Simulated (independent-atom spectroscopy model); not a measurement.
**Neutron scattering length density of Te₇Pd₂₀**

Material: Te₇Pd₂₀, density 10.789 g/cm³ (from a DFT-relaxed cell). Computed from tabulated neutron scattering lengths and cross sections; absorption goes as the wavelength, and magnetic scattering is left out.

Wavelength 2.36 Å.

* Scattering length density: 3.40 × 10⁻⁶ Å⁻²
* Critical q: 0.0131 Å⁻¹
* Absorption coefficient: 0.482 cm⁻¹
* Incoherent coefficient: 0.00535 cm⁻¹
* N × coherent cross section (no crystal structure): 0.252 cm⁻¹
* 1/e length, absorption and incoherent: 20.5 mm
* X-ray scattering length density at Cu Kα (rₑNΣf₁, Henke): 78.0 × 10⁻⁶ Å⁻²
